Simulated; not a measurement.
hypothetical Zn$_{2}$BiN$_{3}$ (space group Cmc2_1)

```yaml
crystal:
  lattice:
    - [5.08390, -2.90993, 0.00000]
    - [5.08390, 2.90993, 0.00000]
    - [0.00000, 0.00000, 5.51027]
  atoms:
    - { symbol: Zn, position: [0.65990, 0.99267, 0.70446] }
    - { symbol: Zn, position: [0.34010, 0.00733, 0.20446] }
    - { symbol: Zn, position: [0.00733, 0.34010, 0.70446] }
    - { symbol: Zn, position: [0.99267, 0.65990, 0.20446] }
    - { symbol: Bi, position: [0.68743, 0.31257, 0.19579] }
    - { symbol: Bi, position: [0.31257, 0.68743, 0.69579] }
    - { symbol: N, position: [0.67010, 0.98214, 0.07123] }
    - { symbol: N, position: [0.32990, 0.01786, 0.57123] }
    - { symbol: N, position: [0.01786, 0.32990, 0.07123] }
    - { symbol: N, position: [0.98214, 0.67010, 0.57123] }
    - { symbol: N, position: [0.67567, 0.32433, 0.59254] }
    - { symbol: N, position: [0.32433, 0.67567, 0.09254] }
```

The slice is a (100) plane (indices of the conventional cell) through the point (0.670, 0.982, 0.071) (fractional), spanned by u = [001] and v = [1 -1 0] in vectors of this cell: u (5.51 Å) and v (5.82 Å, at 90° to u). It covers one period; positions are fractions (u, v).

Level of theory: PBEsol (plane waves to 420 eV, PAW, scalar-relativistic). k mesh 5×5×5. Near the nuclei the fields are pseudised (PAW); where an atom keeps semicore shells as valence, they peak there. At this level Zn2BiN3 has a very small gap of 0.03 eV. Spin-orbit coupling is left out, though Bi is heavy. Zn2BiN3 was placed on the given prototype; in this space group it isn't among the measured cells at hand, so it is a hypothetical phase, unless it forms under other conditions. Zn2BiN3 was relaxed with its symmetry unable to fall.

**Question.** What is the valence density on the shortest Zn–N line in this plane (2.01 Å), at its minimum between the atoms?

**Answer.** 0.61 e/Å³.

**Question.** What is the ELF at the density minimum of the shortest Zn–N line in this plane (2.01 Å)?

**Answer.** 0.3.

**Question.** Predict the map of the electron localisation function (ELF) on the slice.

**Answer.** 
```
|xx89863100011210xxx0013898x|
|78987521000112100x001137998|
|999864210001111100011126899|
|887643100000111111222124688|
|665432100000111112221123456|
|333221100000011111111111233|
|111111000000000111110000011|
|000000000000000000000000000|
|000000000000000000000000000|
|000000000000000000000000000|
|000000000000000000000000000|
|000110000000011111100000000|
|111111111112222222110000000|
|111122111234555543210000001|
|111222211357787765321000011|
|111011222478999987521000011|
|210000112589988898631000011|
|10xxxx0125997xx788742000112|
|10xxxx012699xxxx89752000112|
|10xxxx012599xxxx99752000112|
|1100001125998xx999741000111|
|211001112489999997531001122|
|432211111368899863211112355|
|875321111235654322111124688|
|999853110112222111111126899|
|899985210011111000001137998|
|xx89863100011210xxx0013898x|
|xx79863100012210xxxx013898x|
```
Scale: ten equal steps from 0.01 (start of '0') to 0.86 (end of '9'), in the order '0123456789'. Values: electron localisation function (ELF). The map has 27 points along u (one character each, u = 0 at the left) and 28 along v (v = 0 in the bottom row). Points within 0.4 Å of a nucleus are blanked (x), as the pseudised field means little there.
